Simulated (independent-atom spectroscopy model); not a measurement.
K₃B₆ClO₁₀: calculated X-ray and electron spectroscopy data

Density 2.308 g/cm³ (from a DFT-relaxed cell); formula mass 378 g/mol; mass fractions K 31.1 %, B 17.2 %, Cl 9.4 %, O 42.4 %.

**Photoelectron survey.** Peak areas are calculated for a homogeneous solid (computed cross sections, dipole angular factors, TPP-2M paths, tabulated binding energies of the elements, no chemical shifts). The TPP-2M gap parameter is set to 0, which shortens the paths if the solid is an insulator. At this photon energy non-dipole terms are ignored and TPP-2M is extrapolated. Listed are full shells bound by more than 14 eV, with kinetic energy above 150 eV and area above 1 % of the strongest (a doublet is listed only if both partners pass the cuts on binding and kinetic energy, and then whole if its stronger partner passes 1 %); Auger lines and the 2s levels of N, O and F are left out, and shallow levels are bands in real solids.

Conditions: photon energy 2984.3 eV, 90° between source and analyser.

```tsv
binding energy (eV)	assignment	relative intensity
18.0	Cl 3s	1.1
18.3	K 3p	3.1
34.8	K 3s	5.3
188.0	B 1s	9.7
200.0	Cl 2p3/2	3.6
202.0	Cl 2p1/2	1.8
270.0	Cl 2s	9.5
294.6	K 2p3/2	19.5
297.3	K 2p1/2	10.1
378.6	K 2s	39.4
532.0	O 1s	100.0
2822.0	Cl 1s	21.0
```

**X-ray fluorescence.** Simulated primary fluorescence of a thick homogeneous sample (Sherman equation, xraylib cascade cross sections); no secondary enhancement or detector response. Only a fixed set of main lines is modelled (Kα, Kβ; from Sc Lℓ, Lη, Lα, Lβ1-4,6,15, Lγ1-3; from Gd Mα and Mβ, which are rough), and Siegbahn partners within 80 eV are merged at their weighted mean. Lines under 1 keV or 0.3 % are left out.

Conditions: 40 keV photons, incidence 30°, take-off 60° from the surface.

```csv
energy (keV),assignment,relative intensity,depth (μm)
2.622,"Cl Kα1,2",13.2,14
2.816,"Cl Kβ1,3",1.3,17
3.313,"K Kα1,2",100.0,16
3.590,"K Kβ1,3",14.4,20
```

The depth is the 1/e sampling depth of each line in this geometry.

**Core-loss edges.** Simulated for a thin specimen: atoms × partial cross section (first Born approximation, Dirac-Hartree-Slater continuum), single scattering, no white lines or giant resonances. Listed are K, p, d and f edges from 35 to 3200 eV; where a pair is split by more than 0.35 of the window only the lower edge is given, and overlap of windows is ignored.

Conditions: 80 keV beam, collection semi-angle 50 mrad, window 50 eV.

```
edge (eV)  assignment  relative intensity  cross section (b)
      188         B K               100.0              14600
      200     Cl L2,3                48.2              42300
      295      K L2,3                86.0              25200
      532         O K                20.5               1800
     2822        Cl K               0.031               27.4
```

**Photon attenuation.** Computed as the mass-weighted sum of elemental attenuation coefficients from the Elam tables.

```
hν (keV)  μ/ρ (cm²/g)  half-value layer (mm)  photo (%)  coherent (%)  incoherent (%)
    19.7        4.740                  0.634       93.0           4.0             3.0
      30        1.483                   2.02       83.0           6.7            10.3
      40       0.7238                   4.15       70.1           8.6            21.3
   59.54       0.3297                   9.11       44.4           9.6            45.9
     100       0.1817                   16.5       15.7           6.8            77.5
     112       0.1676                   17.9       11.9           6.0            82.2
   122.1       0.1587                   18.9        9.5           5.4            85.1
     150       0.1421                   21.1        5.6           4.0            90.4
     173       0.1329                   22.6        3.8           3.3            92.9
     300       0.1057                   28.4        0.9           1.4            97.7
```
